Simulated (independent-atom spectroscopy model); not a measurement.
Angle-resolved photoemission from 0.65 nm WS₂ on GaN

Model calculation of the angle-resolved photoelectron peak ratio of a uniform film on a substrate, with effective attenuation lengths from TPP-2M inelastic mean free paths (nominal band gaps) corrected for elastic scattering by the single-scattering albedo, Dirac-Hartree-Slater cross sections, magic-angle geometry in the dipole approximation. Angles are from the surface normal. Film WS₂ (7.28 g/cm³) on GaN (6.15 g/cm³), photon energy 9251.7 eV, peaks W 3p3/2 (film) and Ga 2s (substrate).

Attenuation lengths: 8.06 nm for the film peak in the film, 9.06 nm for the substrate peak in the film and 9.61 nm in the substrate.

The ratio is R = R∞·[1 − exp(−d/(L_f cos θ))]/exp(−d/(L_s cos θ)), with L_f and L_s the first two lengths and R∞ = 1.352 the ratio of the bulk signals, which holds the third.

```tsv
emission angle (°)	film/substrate ratio
0	0.113
10	0.114
20	0.120
30	0.131
40	0.148
45	0.161
50	0.178
55	0.201
```
